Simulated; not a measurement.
LaHg, a known structure type with other elements, at an estimated volume

```yaml
crystal:
  lattice:
    - [3.96807, 0.00000, 0.00000]
    - [0.00000, 3.96807, 0.00000]
    - [0.00000, 0.00000, 3.96807]
  atoms:
    - { symbol: Hg, position: [0.00000, 0.00000, 0.00000] }
    - { symbol: La, position: [0.50000, 0.50000, 0.50000] }
```

Single point with PBEsol, no spin polarisation. Cutoff 420 eV, PAW datasets, 9×9×9 Γ-centred k mesh, fermi-dirac filling (width 0.0789 eV).

(1) Is it stable against the elements?

(2) What happens at the Fermi level?

(3) Which element gives electrons and which takes them?

(4) What do density and ELF say about some of the short contacts?

(5) What does the stress say?

Origin: a known structure type with other elements, at an estimated volume, so it need not be a known compound. Caveats: many states at the Fermi level without spin polarisation, so a magnetic state may lie lower; f levels without a U or exact exchange are poorly placed.

## Answers

(1) -0.49 eV an atom against the elements' usual phases (free molecules for gases, crystals otherwise, with no correction for O₂ or N₂), so it is bound against them; other compounds may still compete. Relaxing would lower it.

(2) It is a metal, with about 3 states/eV a cell as the mean within 0.25 eV of the Fermi level, mostly La d (75 %).

(3) Bader charges in e: La +1.21, Hg -1.21. In the mean La gives up most and Hg takes most.

(4) Hg–La at 3.44 Å: least valence density 0.13 e/Å³ and ELF 0.16 there. Hg–Hg at 3.97 Å: least valence density 0.09 e/Å³ and ELF 0.28 there. La–La at 3.97 Å: least valence density 0.06 e/Å³ and ELF 0.09 there. These are pseudo-fields; inside the PAW spheres they differ from the all-electron ones.

(5) The pressure is -4.5 GPa (compression positive), so with the atoms held at these fractions the cell would first shrink.

The run behind this (2 atoms in its input) took 11 s of wall time on one thread (processor not recorded). The command was `dft run input.yaml --threads 1 --pin off --max-ram 2560MiB --backend cpu --events-out ev --progress --plain --runs-dir out`. The program was a development build.
